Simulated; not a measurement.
Relaxed LiTaO3 (LiNbO3 type, space group R3c):

```
CELL_PARAMETERS angstrom
      2.59549     1.49851     4.63811
     -2.59549     1.49851     4.63811
      0.00000    -2.99701     4.63811
ATOMIC_POSITIONS crystal
  Li 0.70591 0.70591 0.70591
  Li 0.20591 0.20591 0.20591
  Ta 0.98792 0.98792 0.98792
  Ta 0.48792 0.48792 0.48792
  O  0.62570 0.86899 0.26119
  O  0.86899 0.26119 0.62570
  O  0.26119 0.62570 0.86899
  O  0.76119 0.36899 0.12570
  O  0.36899 0.12570 0.76119
  O  0.12570 0.76119 0.36899
```

The atoms are displaced by Q × the pattern below (from a DFPT mode at Γ, largest move 1; Q in Å), at fixed cell. It is one choice among 2 degenerate patterns.

```
atom       x       y       z
----  ------  ------  ------
Li1   -0.190  -0.081   0.000
Li2    0.190  -0.081   0.000
Ta3   -0.007  -0.036   0.000
Ta4    0.007  -0.036   0.000
O5     0.399   0.646   0.651
O6    -0.463   0.147  -0.303
O7     0.400  -0.350  -0.348
O8     0.463   0.147  -0.303
O9    -0.399   0.646   0.651
O10   -0.400  -0.350  -0.348
```

All values below come from PBE (plane waves to 420 eV, PAW, scalar-relativistic). k mesh 8×8×8 (Γ-centred), Fermi-Dirac smearing 0.05 eV. E stands for the smeared free energy. Left out: 3 of 13 points, with atoms too close for the PAW data. LiTaO3 is run without spin polarisation. LiTaO3 was relaxed with its symmetry unable to fall. Spin-orbit coupling is left out, though Ta is heavy. The PAW data are the program's earlier set. The zero of ΔE is the undisplaced structure.

```tsv
Q (Å)	ΔE (meV/cell)
-0.2800	2613
-0.2333	1779
-0.1867	withheld
-0.1400	627
-0.0933	278
-0.0467	70
0.0000	0
0.0467	73
0.0933	302
0.1400	707
```

**Question.** Fit a polynomial form (powers 2, 3, 4) to the given rows and predict ΔE at Q = -0.1867.

**Answer.** Least squares on the 9 given rows: ΔE = (32940)·Q² + (14330)·Q³ + (56270)·Q⁴, in meV/cell with Q in Å; root-mean-square residual 0.9 meV/cell. At -0.1867 the fit gives 1123 meV/cell; the calculation gives 1122 meV/cell, so the interpolation is off by 1 (+0.1 %). The quadratic term alone would give 1148 meV/cell.

(For displaced atoms, the force is minus the slope of the energy, and its curvature is a force constant, which sets phonon frequencies.)
